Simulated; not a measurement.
TiB:
```xyz
4
Lattice="2.9880 0.0000 0.0000 -1.4940 2.5876 0.0000 0.0000 0.0000 32.0000" Properties=species:S:1:pos:R:3 pbc="T T F"
B      0.0000     1.7251    16.0000
B      1.4940     0.8625    16.0000
Ti     0.0000     0.0000    17.5482
Ti     0.0000     0.0000    14.4518
```
The layer is periodic in x and y and isolated along z.

In-plane strain on the r²SCAN+D4-relaxed layer, atoms relaxed; DFT-r²SCAN+D4 with PAW potentials. Strained cells keep their symmetry and size, so buckling under compression is not allowed; words on stability below refer to the unstrained layer.

```
strain x / y (%)  ΔE (meV/atom)  tension xx (N/m)  tension yy (N/m)  thickness (Å)  work function (eV)
----------------  -------------  ----------------  ----------------  -------------  ------------------
-2 / -2                    13.9             -6.04             -6.04           3.14                4.93
-1 / 0                      ___               ___               ___            ___                 ___
0 / 0                       0.0              0.00              0.00           3.10                4.91
1 / 0                       1.4              2.34              0.29           3.09                4.90
2 / 2                       ___               ___               ___            ___                 ___
```

Q: Fill in the missing entries.

A: 
- -1 / 0, ΔE (meV/atom): 1.5
- -1 / 0, tension xx (N/m): -2.47
- -1 / 0, tension yy (N/m): -0.34
- -1 / 0, thickness (Å): 3.11
- -1 / 0, work function (eV): 4.91
- 2 / 2, ΔE (meV/atom): 12.3
- 2 / 2, tension xx (N/m): 4.84
- 2 / 2, tension yy (N/m): 4.84
- 2 / 2, thickness (Å): 3.05
- 2 / 2, work function (eV): 4.87

Space group P6/mmm (hexagonal MBene M2B2-type). The layer was typed in or built on a layer type; whether it exists free-standing was not checked. Symmetry was held in the r²SCAN+D4 relaxation; whether a distortion lowers the energy is not shown. No spin polarisation was allowed.

Potentials: the later of the program's two PAW sets.
